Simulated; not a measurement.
# As₂O₃: O-17 NMR of the central transition

Cell: a computed structure from the Materials Project (it need not be an observed phase), taken as it stands.

```cif
data_As2O3
_symmetry_space_group_name_H-M 'Fd-3m:1'
_symmetry_Int_Tables_number 227
_cell_length_a 11.1472
_cell_length_b 11.1472
_cell_length_c 11.1472
_cell_angle_alpha 90.000
_cell_angle_beta 90.000
_cell_angle_gamma 90.000
loop_
_atom_site_label
_atom_site_type_symbol
_atom_site_symmetry_multiplicity
_atom_site_Wyckoff_symbol
_atom_site_fract_x
_atom_site_fract_y
_atom_site_fract_z
As As 32 e 0.3529 0.3529 0.8529
O O 48 f 0.2500 0.4237 0.7500
```

One atom of each set is listed; the run and its k-mesh use a cell of 20 atoms with edges of 7.88, 7.88, 7.88 Å.

All values are calculated (DFT, PBE, plane waves and PAW, scalar-relativistic, 420 eV cutoff, Γ-centred 4×4×4 k-points, Fermi–Dirac smearing 0.02 eV), not measured.

O-17 has I = 5/2 and Q = -25.58 mb (Pyykkö 2018); at 23.5 T its Larmor frequency is ν₀ = 135.7 MHz. Only the quadrupole interaction is simulated: positions count from each site's isotropic chemical shift, and J coupling is left out, as are shift anisotropy and dipolar coupling, which fast spinning averages.

Simulated pattern of one O site (fast magic-angle spinning, Gaussian broadening 0.2 kHz):

```csv
offset (kHz),height
-6.750,0
-6.445,4
-6.139,8
-5.833,9
-5.527,19
-5.222,23
-4.916,24
-4.610,27
-4.304,29
-3.999,33
-3.693,46
-3.387,100
-3.081,80
-2.776,78
-2.470,89
-2.164,66
-1.858,53
-1.553,46
-1.247,42
-0.941,38
-0.635,35
-0.330,32
-0.024,11
0.282,0
```

(1) Which |C_Q| and η does the pattern imply?

Answers

(1) The pattern spans 6.38 kHz before broadening and its centre of gravity is at -2.78 kHz, which fixes P_Q; the places of the horns and steps fix η. That gives P_Q = 7.93 MHz, |C_Q| = 7.33 MHz and η = 0.71. The sign of C_Q can't be read from the pattern.

At O V_zz runs parallel to the line that joins its two neighbours (within 1°).

The largest force is 0.5 eV/Å, so the atoms aren't at the calculated equilibrium and relaxing them would move these values.

The run behind this (20 atoms in its input) took 23 s of wall time on one thread of Intel Xeon Platinum 8375C (Ice Lake). Command: `dft run input.yaml --threads 1 --pin off --max-ram 2560MiB --backend cpu --events-out ev --progress --plain --runs-dir out`. The host was shared, and the program was a development build.
